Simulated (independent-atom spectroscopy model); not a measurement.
X-ray fluorescence of NdBi₃Ru₄O₁₄

Material: NdBi₃Ru₄O₁₄, density 8.257 g/cm³ (from a DFT-relaxed cell). Calculated with the Sherman equation for a thick sample under monochromatic light: primary fluorescence only, ideal detector. Only a fixed set of main lines is modelled (Kα, Kβ; from Sc Lℓ, Lη, Lα, Lβ1-4,6,15, Lγ1-3; from Gd Mα and Mβ, which are rough), and Siegbahn partners within 80 eV are merged at their weighted mean. Lines under 1 keV or 0.3 % are left out.

Conditions: 59.54 keV photons, incidence 90°, take-off 30° from the surface.

```tsv
energy (keV)	assignment	relative intensity	depth (μm)
5.228	Nd Lα1,2	0.46	1.2
5.722	Nd Lβ1	0.31	1.5
9.419	Bi Lℓ	0.43	4.5
10.731	Bi Lα2	1.1	6.2
10.839	Bi Lα1	10.3	6.4
12.691	Bi Lβ4	1.8	9.5
12.976	Bi Lβ2,15	3.5	10
13.024	Bi Lβ1	10.1	10
13.211	Bi Lβ3	2.1	10
15.248	Bi Lγ1	1.8	8.7
15.582	Bi Lγ2	0.46	9.2
15.709	Bi Lγ3	0.55	9.4
19.150	Ru Kα2	18.4	11
19.279	Ru Kα1	35.4	11
21.649	Ru Kβ1,3	12.4	14
22.074	Ru Kβ2	2.1	15
36.847	Nd Kα2	53.3	36
37.361	Nd Kα1	100.0	37
42.166	Nd Kβ3	13.4	48
42.272	Nd Kβ1	26.1	49
43.338	Nd Kβ2	9.2	51
```

The depth is the 1/e sampling depth of each line in this geometry.

No peak is listed for O: its lines are not excited, lie outside the range or fall under the cut.
